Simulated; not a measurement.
Input file for the program:

Input:
```yaml
crystal:
  lattice:
    - [5.1624549481, 0.0, 0.0]
    - [0.0, 5.1624549481, 0.0]
    - [0.0, 0.0, 5.1624549481]
  atoms:
    - { symbol: Ag, position: [0.0, 0.0, 0.0] }
    - { symbol: Ag, position: [0.5, 0.5, 0.5] }
    - { symbol: Ag, position: [0.25, 0.0, 0.5] }
    - { symbol: Ag, position: [0.75, 0.0, 0.5] }
    - { symbol: Ag, position: [0.5, 0.25, 0.0] }
    - { symbol: Ag, position: [0.5, 0.75, 0.0] }
    - { symbol: Ag, position: [0.0, 0.5, 0.25] }
    - { symbol: Ag, position: [0.0, 0.5, 0.75] }
kpoints:
  mp_grid: { grid: [14, 14, 14] }
hamiltonian:
  xc: pbesol
  pseudopotentials: { paw: { folder: ./paw }, kind: paw }
scf:
  occupations: { method: fermi_dirac, width: 0.1 }
elastic: { mode: relaxed_ion, stencil: two_point, amplitude: 0.005, f_tol: 0.0005 }
```

Output (shortened):

```
Pseudopotential: Ag, paw, valence charge 19
Functional definition: PBEsol
Crystal: 8 atoms, lattice volume = 137.584 Å³
Basis set: ecut = 420 eV, 2721 PW (Γ), exchange–correlation on 72×72×72 points (8 copies of the dense FFT grid, shifted against one another)
Bands: 92, of which v1, the nominal top of the filled ones, is band 76 counted from 1 (75 counted from 0)
Symmetry: 48 space group operations
Space group: Pm-3n (ITA 223), of the structure as read, at distance tolerance 5.2e-5 Å
k-points: 120 of 2744
SCF 1 converged in 13 iterations: F = -60177.574497 eV  dr2 = 1.67e-14
Crystal: 8 atoms, lattice volume = 136.896 Å³
Basis set: ecut = 420 eV, 2681 PW (Γ), exchange–correlation on 72×72×72 points (8 copies of the dense FFT grid, shifted against one another)
Symmetry: 16 space group operations
k-points: 288 of 2744
SCF 2 converged in 13 iterations: F = -60177.572216 eV  dr2 = 9.18e-14
relax step   1: F+E_penalty+E_count = -60177.57221567 eV  Δ(F+E_penalty+E_count) = +0.000e0 eV  max|allowed force component| = 1.238e-2 eV/Å  Δτ_max = 0.0000 Å  (13 SCF iters, accepted)
Crystal: 8 atoms, lattice volume = 136.896 Å³
SCF 3 converged in 9 iterations: F = -60177.572225 eV  dr2 = 6.72e-14
relax step   2: F+E_penalty+E_count = -60177.57222499 eV  Δ(F+E_penalty+E_count) = -9.320e-6 eV  max|allowed force component| = 5.835e-3 eV/Å  Δτ_max = 0.0007 Å  (9 SCF iters, accepted)
Crystal: 8 atoms, lattice volume = 136.896 Å³
SCF 4 converged in 9 iterations: F = -60177.572228 eV  dr2 = 1.08e-14
relax step   3: F+E_penalty+E_count = -60177.57222765 eV  Δ(F+E_penalty+E_count) = -2.659e-6 eV  max|allowed force component| = 2.142e-7 eV/Å  Δτ_max = 0.0002 Å  (9 SCF iters, accepted)
Crystal: 8 atoms, lattice volume = 136.896 Å³
SCF 5 converged in 9 iterations: F = -60177.572228 eV  dr2 = 2.65e-14
Crystal: 8 atoms, lattice volume = 138.272 Å³
SCF 6 converged in 13 iterations: F = -60177.572341 eV  dr2 = 6.64e-14
relax step   1: F+E_penalty+E_count = -60177.57234144 eV  Δ(F+E_penalty+E_count) = +0.000e0 eV  max|allowed force component| = 1.177e-2 eV/Å  Δτ_max = 0.0000 Å  (13 SCF iters, accepted)
Crystal: 8 atoms, lattice volume = 138.272 Å³
SCF 7 converged in 9 iterations: F = -60177.572352 eV  dr2 = 4.50e-14
relax step   2: F+E_penalty+E_count = -60177.57235234 eV  Δ(F+E_penalty+E_count) = -1.090e-5 eV  max|allowed force component| = 9.749e-5 eV/Å  Δτ_max = 0.0005 Å  (9 SCF iters, accepted)
Crystal: 8 atoms, lattice volume = 138.272 Å³
SCF 8 converged in 9 iterations: F = -60177.572352 eV  dr2 = 3.74e-14
Crystal: 8 atoms, lattice volume = 137.583 Å³
Symmetry: 8 space group operations
k-points: 456 of 2744
SCF 9 converged in 12 iterations: F = -60177.574386 eV  dr2 = 4.27e-14
relax step   1: F+E_penalty+E_count = -60177.57438639 eV  Δ(F+E_penalty+E_count) = +0.000e0 eV  max|allowed force component| = 1.183e-2 eV/Å  Δτ_max = 0.0000 Å  (12 SCF iters, accepted)
Crystal: 8 atoms, lattice volume = 137.583 Å³
SCF 10 converged in 9 iterations: F = -60177.574520 eV  dr2 = 7.77e-14
relax step   2: F+E_penalty+E_count = -60177.57452006 eV  Δ(F+E_penalty+E_count) = -1.337e-4 eV  max|allowed force component| = 8.717e-3 eV/Å  Δτ_max = 0.0033 Å  (9 SCF iters, accepted)
Crystal: 8 atoms, lattice volume = 137.583 Å³
SCF 11 converged in 11 iterations: F = -60177.574679 eV  dr2 = 1.19e-14
relax step   3: F+E_penalty+E_count = -60177.57467860 eV  Δ(F+E_penalty+E_count) = -1.585e-4 eV  max|allowed force component| = 9.287e-4 eV/Å  Δτ_max = 0.0091 Å  (11 SCF iters, accepted)
Crystal: 8 atoms, lattice volume = 137.583 Å³
SCF 12 converged in 9 iterations: F = -60177.574677 eV  dr2 = 1.03e-14
relax step   4: F+E_penalty+E_count = -60177.57467717 eV  Δ(F+E_penalty+E_count) = +1.428e-6 eV  max|allowed force component| = 4.365e-3 eV/Å  Δτ_max = 0.0002 Å  (9 SCF iters, rejected (line search))
Crystal: 8 atoms, lattice volume = 137.583 Å³
SCF 13 converged in 8 iterations: F = -60177.574679 eV  dr2 = 8.06e-14
relax step   5: F+E_penalty+E_count = -60177.57467867 eV  Δ(F+E_penalty+E_count) = -6.861e-8 eV  max|allowed force component| = 3.617e-6 eV/Å  Δτ_max = 0.0000 Å  (8 SCF iters, accepted)
Crystal: 8 atoms, lattice volume = 137.583 Å³
SCF 14 converged in 10 iterations: F = -60177.574679 eV  dr2 = 3.92e-17
Crystal: 8 atoms, lattice volume = 137.583 Å³
SCF 15 converged in 12 iterations: F = -60177.574386 eV  dr2 = 4.21e-14
relax step   1: F+E_penalty+E_count = -60177.57438639 eV  Δ(F+E_penalty+E_count) = +0.000e0 eV  max|allowed force component| = 1.183e-2 eV/Å  Δτ_max = 0.0000 Å  (12 SCF iters, accepted)
Crystal: 8 atoms, lattice volume = 137.583 Å³
SCF 16 converged in 11 iterations: F = -60177.574678 eV  dr2 = 3.98e-14
relax step   2: F+E_penalty+E_count = -60177.57467845 eV  Δ(F+E_penalty+E_count) = -2.921e-4 eV  max|allowed force component| = 1.672e-3 eV/Å  Δτ_max = 0.0123 Å  (11 SCF iters, accepted)
Crystal: 8 atoms, lattice volume = 137.583 Å³
SCF 17 converged in 8 iterations: F = -60177.574679 eV  dr2 = 9.32e-15
relax step   3: F+E_penalty+E_count = -60177.57467867 eV  Δ(F+E_penalty+E_count) = -2.196e-7 eV  max|allowed force component| = 2.222e-6 eV/Å  Δτ_max = 0.0001 Å  (8 SCF iters, accepted)
Crystal: 8 atoms, lattice volume = 137.583 Å³
SCF 18 converged in 9 iterations: F = -60177.574679 eV  dr2 = 3.48e-14
SCF converged after 13 iterations
Free energy (F): -60177.574497 eV
Harris-Foulkes:  -60177.574497 eV  (|F-HF|=3.64e-11)
Internal energy: -60177.502860 eV  (E = F + TS)
E sigma→0 (E₀):  -60177.538679 eV
Entropy (-TS):   -0.071637 eV (-8.955 meV/atom)
Fermi energy:    16.918729 eV
--- Per-component energies (eV) ---
  E_band       = -1937.173433
  E_kinetic    = 3741.394900
  E_local      = -16886.243680  (includes V_loc(G=0)·N_el)
  E_nonlocal   = 277.538190
  E_hartree    = 8268.023747
  E_xc         = -1263.888898
  E_vxc        = -1606.316812  (∫ρ·V_xc dr)
  E_paw        = -31103.156010  (= ΣΔE_a)
  E_vpaw       = -3999.596424  (= ΣTr[D̂ρ^β])
  E_aug_tail   = 0.002882  (compensation charges beyond the density's cutoff)
  E_ewald      = -23213.755913
  E_core_change = 2.581921  (= ΣΔE_core)
  E_smearing   = -0.071637  (= −TS)
  E_closure    =  0.000000  (closes the sum)
  Σ components = -60177.574497   (vs F -60177.574497, Δ=0.00e0)
--- Forces (eV/Å), atoms counted from 1 ---
  atom   1  Ag     0.00000000     0.00000000     0.00000000
  atom   2  Ag     0.00000000     0.00000000     0.00000000
  atom   3  Ag     0.00000000     0.00000000     0.00000000
  atom   4  Ag     0.00000000     0.00000000     0.00000000
  atom   5  Ag     0.00000000     0.00000000     0.00000000
  atom   6  Ag     0.00000000     0.00000000     0.00000000
  atom   7  Ag     0.00000000     0.00000000     0.00000000
  atom   8  Ag     0.00000000     0.00000000     0.00000000
  max |Σ_I F_I| component: 3.47e-18 eV/Å
--- Stress (GPa, compression-positive) ---
        0.003752       0.000000       0.000000
        0.000000       0.003752       0.000000
        0.000000       0.000000       0.003752
  P = ⅓ Tr σ = 0.0038 GPa (0.038 kbar)
--- Band table (eV; the first three rows and the last of 120) ---
  k-point 0: bands = ["-74.9772", "-74.9680", "-74.9618", "-74.9618", "-74.9569", "-74.9350", "-74.9350", "-74.9350", "-38.6640", "-38.6640", "-38.6486", "-38.5093", "-38.5093", "-38.5093", "-38.4869", "-38.4869", "-38.4869", "-38.4071", "-38.4071", …
  k-point 1: bands = ["-74.9770", "-74.9680", "-74.9618", "-74.9616", "-74.9569", "-74.9353", "-74.9350", "-74.9350", "-38.6641", "-38.6618", "-38.6474", "-38.5091", "-38.5091", "-38.5078", "-38.4873", "-38.4873", "-38.4858", "-38.4073", "-38.4073", …
  k-point 2: bands = ["-74.9765", "-74.9681", "-74.9619", "-74.9609", "-74.9569", "-74.9363", "-74.9350", "-74.9350", "-38.6643", "-38.6583", "-38.6408", "-38.5087", "-38.5087", "-38.5035", "-38.4883", "-38.4883", "-38.4825", "-38.4090", "-38.4090", …
  k-point 119: bands = ["-74.9680", "-74.9680", "-74.9491", "-74.9491", "-74.9491", "-74.9491", "-74.9491", "-74.9491", "-38.5251", "-38.5251", "-38.5251", "-38.5251", "-38.5251", "-38.5251", "-38.4577", "-38.4577", "-38.4577", "-38.4577", "-38.4577", …
--- Elastic constants: 2 strain directions × 2 members + reference (group order 48) ---
  dense FFT box of the reference and of every strained cell: 36×36×36
  strains applied: 11, 23; error gains: componentwise 1.00 (the most a stress slope's error grows in a printed constant), spectral 1.73 (1 for all six strains …
  C = ∂σ_k/∂η_j (tension-positive GPa; Voigt order 11 22 33 23 13 12):
       205.817     62.319     62.319      0.000      0.000      0.000
        62.319    205.817     62.319      0.000      0.000      0.000
        62.319     62.319    205.817      0.000      0.000      0.000
         0.000      0.000      0.000    -17.166      0.000      0.000
         0.000      0.000      0.000      0.000    -17.166      0.000
         0.000      0.000      0.000      0.000      0.000    -17.166
  reference stress σ⁰ (GPa):     -0.004     -0.004     -0.004      0.000      0.000      0.000
  moduli (Voigt/Reuss/Hill, GPa): K = 110.15/110.15/110.15   G = 18.40/-34.04/-7.82   E = -24.03   ν = 0.536
  mechanically stable: NO (min eigenvalue of sym C = -17.17 GPa)
  strain η (Voigt 11):  stress-route row diagonal C_11 = 205.82 GPa, energy-path curvature d²(F+E_count+ΔE)/dδ²/Ω₀ = 205.77 GPa
         δ    σ_11 (GPa)             F (eV)   n_scf  n_hpsi   n_pw
    -5.000e-3      -1.0611      -60177.5722277       9  391240   2706   relax 3 steps, max|allowed force component| 2.14e-7 eV/Å
     5.000e-3       0.9971      -60177.5723523       9  401427   2730   relax 2 steps, max|allowed force component| 9.75e-5 eV/Å
  strain η (Voigt 23):  stress-route row diagonal C_44 = -17.17 GPa, energy-path curvature d²(F+E_count+ΔE)/dδ²/Ω₀ = -17.22 GPa
         δ    σ_23 (GPa)             F (eV)   n_scf  n_hpsi   n_pw
    -5.000e-3       0.0858      -60177.5746787      10  733629   2721   relax 5 steps, max|allowed force component| 3.62e-6 eV/Å
     5.000e-3      -0.0858      -60177.5746787       9  625417   2721   relax 3 steps, max|allowed force component| 2.22e-6 eV/Å
```

Cost: about 100 core-minutes (a rough figure) on shared cores.

The start of the workflow was typed in or built on a structure type; neither database checked (COD, Materials Project) lists it. It is not the phase usual at ambient conditions (space group No. 225). The PBEsol relaxation kept the symmetry of its start. At this level the phase is mechanically unstable. The run is not spin-polarised. As this level gives no gap, shear constants depend on the k-mesh and smearing (Fermi–Dirac, 0.1 eV here). Scalar-relativistic: spin–orbit coupling is off unless named, which matters more the heavier the elements.

Potentials: the earlier of the program's two PAW sets. The files were generated under PBE; for other functionals the program regenerates the frozen cores, and for LDA and PBEsol the local potential too.

The program is a plane-wave DFT code.
